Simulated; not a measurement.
# Map over two phonon modes for hypothetical Pd (diamond)

Starting cell, hypothetical Pd (diamond):

```
CELL_PARAMETERS angstrom
      0.00000     5.68525     5.68525
      2.84263     2.84263     5.68525
      2.84263     2.84263     0.00000
ATOMIC_POSITIONS crystal
  Pd 0.00000 0.75000 0.75000
  Pd 0.50000 0.75000 0.75000
  Pd 0.00000 0.50000 0.50000
  Pd 0.50000 0.50000 0.50000
```

Two modes at X = (0.5, 0.5, 0.0) (DFPT: 65i cm⁻¹ and 65i cm⁻¹) are frozen in together at fixed cell: atom i moves by Q₁·u₁ + Q₂·u₂. The undisplaced cell, held in its symmetry, isn't the lowest point of the map. (q is in reciprocal vectors of the primitive cell; the cell shown is doubled to hold the pattern.)

```csv
atom,u₁,u₂
Pd1,"(0.069, 0.998, 0.000)","(0.998, -0.069, 0.000)"
Pd2,"(-0.069, -0.998, 0.000)","(-0.998, 0.069, 0.000)"
Pd3,"(0.998, 0.069, 0.000)","(-0.069, 0.998, 0.000)"
Pd4,"(-0.998, -0.069, 0.000)","(0.069, -0.998, 0.000)"
```

All values below come from PBEsol (plane waves to 420 eV, PAW, scalar-relativistic). k mesh 11×11×11 (Γ-centred), Fermi-Dirac smearing 0.05 eV. The energy includes the smearing's −TS. Stress and pressure are positive under compression. With partly filled bands, energies and forces of such displacements shift with the k mesh and the smearing. Pd is run without spin polarisation. Pd was placed on the diamond prototype; in this space group it isn't among the measured cells at hand, so it is a hypothetical phase, unless it forms under other conditions; the measured ambient cells at hand have space group No. 225. Pd was relaxed with its symmetry unable to fall. The zero of ΔE is the undisplaced structure. Axes are in Å.

ΔE (eV/cell), with Q₁ across and Q₂ down:

| Q₂ \ Q₁ | -0.594 | -0.396 | -0.198 | 0.000 | 0.198 | 0.396 | 0.594 |
|---|---|---|---|---|---|---|---|
| -0.594 | -0.416 | -0.577 | -0.756 | -0.792 | -0.656 | -0.477 | -0.416 |
| -0.396 | -0.477 | -0.463 | -0.471 | -0.452 | -0.435 | -0.463 | -0.577 |
| -0.198 | -0.656 | -0.435 | -0.223 | -0.126 | -0.223 | -0.471 | -0.756 |
| 0.000 | -0.792 | -0.452 | -0.126 | 0.000 | -0.126 | -0.452 | -0.792 |
| 0.198 | -0.756 | -0.471 | -0.223 | -0.126 | -0.223 | -0.435 | -0.656 |
| 0.396 | -0.577 | -0.463 | -0.435 | -0.452 | -0.471 | -0.463 | -0.477 |
| 0.594 | -0.416 | -0.477 | -0.656 | -0.792 | -0.756 | -0.577 | -0.416 |

P (GPa), with Q₁ across and Q₂ down:

```
Q₂ \ Q₁  -0.594  -0.396  -0.198  0.000  0.198  0.396  0.594
-------  ------  ------  ------  -----  -----  -----  -----
-0.594    -12.9   -12.4   -12.1  -11.7  -11.4  -11.6  -12.9
-0.396    -11.6    -8.8    -6.8   -5.9   -6.5   -8.8  -12.4
-0.198    -11.4    -6.5    -2.9   -1.5   -2.9   -6.8  -12.1
0.000     -11.7    -5.9    -1.5    0.0   -1.5   -5.9  -11.7
0.198     -12.1    -6.8    -2.9   -1.5   -2.9   -6.5  -11.4
0.396     -12.4    -8.8    -6.5   -5.9   -6.8   -8.8  -11.6
0.594     -12.9   -11.6   -11.4  -11.7  -12.1  -12.4  -12.9
```

Key numbers:

- Lowest place on the grid, met at several equal points = Q₁ = 0.000 Å, Q₂ = -0.594 Å; Q₁ = -0.594 Å, Q₂ = 0.000 Å; Q₁ = 0.594 Å, Q₂ = 0.000 Å; Q₁ = 0.000 Å, Q₂ = 0.594 Å (-792 meV/cell); these lie on the edge of the grid, where the energy still falls outward, so they aren't minima
- Highest place on the grid = Q₁ = 0.000 Å, Q₂ = 0.000 Å (0 meV/cell)

(For displaced atoms, the force is minus the slope of the energy, and its curvature is a force constant, which sets phonon frequencies.)
